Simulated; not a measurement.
An input:

Input:
```yaml
crystal:
  lattice:
    - [2.1287881602, -6.9370914857, 0.0]
    - [2.1287881602, 6.9370914857, 0.0]
    - [0.0, 0.0, 4.4396703619]
  atoms:
    - { symbol: Mg, position: [0.4216140183, 0.5783859817, 0.25] }
    - { symbol: Mg, position: [0.5783859817, 0.4216140183, 0.75] }
    - { symbol: Mg, position: [0.751747291, 0.248252709, 0.25] }
    - { symbol: Mg, position: [0.248252709, 0.751747291, 0.75] }
    - { symbol: Sn, position: [0.0992319908, 0.9007680092, 0.25] }
    - { symbol: Sn, position: [0.9007680092, 0.0992319908, 0.75] }
kpoints:
  mp_grid: { grid: [10, 10, 9] }
basis: { xc_grid: 2 }
hamiltonian:
  xc: lda
  pseudopotentials: { kind: paw }
scf:
  occupations: { method: gaussian, width: 0.1 }
relax:
  f_tol: 0.002
  max_steps: 60
  cell: { stress_tol: 0.008 }
output: { eigenvalues: true }
```

Problem. How many symmetry operations and irreducible k-points will the run report?

Solution. 8 operations, 155 of 900 k-points.

Problem. With a cutoff of 420 eV, how many plane waves at Γ?

Solution. 2571.

It took around 4 core-minutes (rough) on shared server cores.

Space group Cmcm. The first step of the workflow began from a Materials Project structure, measured or hypothetical; the Crystallography Open Database copy checked does not list it. COD files the formula under space group No. 225, 227, so this cell is another polymorph or a model. Its standing as an ambient phase is unchecked. Symmetry was held in the LDA relaxation; whether a distortion lowers the energy is not shown. Scalar-relativistic: spin–orbit coupling is off unless named, which matters more the heavier the elements.

Potentials: the later of the program's two PAW sets.

The program is a plane-wave DFT code.
